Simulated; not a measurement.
PbS (rock salt, space group No. 225) at seven volumes, r²SCAN in a plane-wave PAW code, scaled uniformly. One row is withheld.

| V (Å³/atom) | P (GPa) | gap on the k-mesh (eV) |
|---|---|---|
| 24.258 | 6.67 | 0.29 |
| 25.058 | ? | ? |
| 25.857 | 1.88 | 0.58 |
| 26.657 | 0.00 | 0.69 |
| 27.457 | -1.61 | 0.80 |
| 28.256 | -2.98 | 0.89 |
| 29.056 | -4.14 | 0.96 |

Task: Fit the shown pressures and predict the withheld one.

Result: P = (3/2)B₀(x^(7/2) − x^(5/2))[1 + (3/4)(B′ − 4)(x − 1)] with x = (V₀/V)^(2/3). Least squares on the six rows gives V₀ = 26.656 Å³/atom, B₀ = 57.8 GPa, B′ = 4.29. At V = 25.058, x = 1.0421 and P = 4.08 GPa. The run itself gave 4.08 GPa.

Task: Do the same for the gap.

Result: A parabola in y = ln(V/V₀) gives E_g = 0.70 + (3.7)y + (-7)y² eV; at y = -0.0618 that is 0.44 eV. The run gave 0.44 eV.

Space group Fm-3m (rock salt). The cell was relaxed with r²SCAN under the symmetry of its start. Spin–orbit coupling is left out wherever it is not named.

Potentials: the later of the program's two PAW sets.
